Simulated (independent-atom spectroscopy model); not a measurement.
## Data sheet for TlPd₃ from an independent-atom model

Density 13.087 g/cm³ (from a DFT-relaxed cell); formula mass 524 g/mol; mass fractions Tl 39.0 %, Pd 61.0 %.

**Neutron scattering length density.** Calculated from tabulated bound coherent scattering lengths (real part) and cross sections, with absorption scaled as 1/v; nuclear scattering only.

Wavelength 10 Å.

| Property | Result |
| --- | --- |
| Scattering length density | 3.99 × 10⁻⁶ Å⁻² |
| Critical q | 0.0142 Å⁻¹ |
| Absorption coefficient | 2.02 cm⁻¹ |
| Incoherent coefficient | 0.00736 cm⁻¹ |
| N × coherent cross section (no crystal structure) | 0.344 cm⁻¹ |
| 1/e length, absorption and incoherent | 4.93 mm |
| X-ray scattering length density at Cu Kα (rₑNΣf₁, Henke) | 91.5 × 10⁻⁶ Å⁻² |

**Ion backscattering.** Simulated ion backscattering from a thin film (Rutherford cross sections with L'Ecuyer screening, mean atomic weights, no energy loss or resonances); ideal resolution, and atoms about as light as the ion give no peak.

Conditions: 0.3 MeV ¹H ions, scattering angle 165°.

```tsv
energy (keV)	assignment	relative intensity	kinematic factor	cross section (b/sr)
289.0	Pd	99.9	0.9635	30.7
294.2	Tl	100.0	0.9808	92.1
```
